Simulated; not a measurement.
Relaxed-ion elastic tensor of Hf$_{2}$SiN in space group P6_3/mmc (No. 194; Si on 2d, Hf on 4f, N on 2a) in GPa (Voigt order), DFT-PBEsol with PAW potentials; density 11.43 g/cm³, 14.50 Å³ per atom.

```
 277   115   153   0.0   0.0   0.0
 115   277   153   0.0   0.0   0.0
 153   153   323   0.0   0.0   0.0
 0.0   0.0   0.0   153   0.0   0.0
 0.0   0.0   0.0   0.0   153   0.0
 0.0   0.0   0.0   0.0   0.0  81.0
```

Task: Is the crystal mechanically stable?

Result: Yes: the smallest eigenvalue of C is 81.0 GPa.

Task: Work out the Voigt, Reuss and Hill averages.

Result: K_V = 191, K_R = 187, K_H = 189; G_V = 108, G_R = 95.9, G_H = 102 GPa.

Task: Give Young's modulus, Poisson's ratio, Pugh's ratio and the universal anisotropy index.

Result: E = 9KG/(3K + G) = 259 GPa; ν = 0.27; K/G = 1.86 (ductile by the Pugh limit of 1.75); A_U = 5G_V/G_R + K_V/K_R − 6 = 0.64.

Task: Estimate the sound speeds and the Debye temperature.

Result: v_l = √((K + 4G/3)/ρ) = 5330 m/s, v_t = √(G/ρ) = 2990 m/s, mean 3320 m/s; Θ = (h/k)(3n/4πV)^(1/3) v_m = 406 K.

Task: Solve the Christoffel equation for the three sound speeds along x, y, z.

Result: Eigenvalues of C_ijkl n_j n_l equal ρv². In km/s, slowest first: x 2.66, 3.66, 4.92; y 2.66, 3.66, 4.92; z 3.66, 3.66, 5.32.

Task: How much does each axis shrink under pressure?

Result: Linear compressibilities β_i = Σ_j S_ij (j = 1 to 3): x 2.1, y 2.1, z 1.1 per TPa.

The start of the workflow was typed in or built on a structure type; neither database checked (COD, Materials Project) lists it. Its standing as an ambient phase is unchecked. The PBEsol relaxation kept the symmetry of its start; its stability against distortions is not shown here. No spin polarisation was allowed. As this level gives no gap, shear constants depend on the k-mesh and smearing (Fermi–Dirac, 0.1 eV here). Spin–orbit coupling is left out wherever it is not named.

Potentials: the earlier of the program's two PAW sets. The files were generated under PBE; for other functionals the program regenerates the frozen cores, and for LDA and PBEsol the local potential too.
